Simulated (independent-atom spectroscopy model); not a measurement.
**X-ray reflectivity of Ni / HfO₂ / SiC**

Model calculation of the specular X-ray reflectivity by Parratt recursion with Névot-Croce roughness and Henke factors; no beam divergence or background; θ is the grazing angle of incidence, not 2θ. Photon energy 8047.8 eV; layers from the top.

```
layer  density (g/cm³)  thickness (nm)  roughness of its top (nm)
   Ni             8.15            19.5                       0.93
 HfO₂              9.2            2.34                       0.27
  SiC             3.21       substrate                       0.39
```

| θ (°) | log₁₀ R |
| --- | --- |
| 0.09 | 0.00 |
| 0.13 | -0.01 |
| 0.17 | -0.01 |
| 0.21 | -0.01 |
| 0.25 | -0.02 |
| 0.29 | -0.02 |
| 0.33 | -0.04 |
| 0.37 | -0.09 |
| 0.41 | -0.56 |
| 0.45 | -1.16 |
| 0.49 | -0.96 |
| 0.53 | -1.64 |
| 0.57 | -2.38 |
| 0.61 | -1.65 |
| 0.65 | -1.74 |
| 0.69 | -2.43 |
| 0.73 | -3.34 |
| 0.77 | -2.33 |
| 0.81 | -2.27 |
| 0.85 | -2.66 |
| 0.89 | -4.21 |
| 0.93 | -3.21 |
| 0.97 | -2.81 |
| 1.01 | -2.91 |
| 1.05 | -3.46 |
| 1.09 | -4.74 |
| 1.13 | -3.54 |
| 1.17 | -3.32 |
| 1.21 | -3.50 |
| 1.25 | -4.14 |
| 1.29 | -4.60 |
| 1.33 | -3.94 |
| 1.37 | -3.83 |
| 1.41 | -4.06 |
| 1.45 | -4.64 |
| 1.49 | -4.73 |
| 1.53 | -4.34 |
| 1.57 | -4.30 |
| 1.61 | -4.54 |
| 1.65 | -4.96 |
| 1.69 | -4.91 |
| 1.73 | -4.70 |
| 1.77 | -4.70 |
| 1.81 | -4.91 |
| 1.85 | -5.14 |
| 1.89 | -5.09 |
| 1.93 | -4.99 |
| 1.97 | -5.02 |
| 2.01 | -5.16 |
| 2.05 | -5.27 |
| 2.09 | -5.26 |
| 2.13 | -5.22 |
| 2.17 | -5.26 |
| 2.21 | -5.35 |
| 2.25 | -5.43 |
| 2.29 | -5.44 |
| 2.33 | -5.45 |
| 2.37 | -5.49 |
| 2.41 | -5.56 |
| 2.45 | -5.62 |

The reflectivity stays below one half from 0.41° on. Away from its ends the grid shows 10 minima deeper than 0.02 in log₁₀ R, and log₁₀ R is -5.6 at 2.45°.
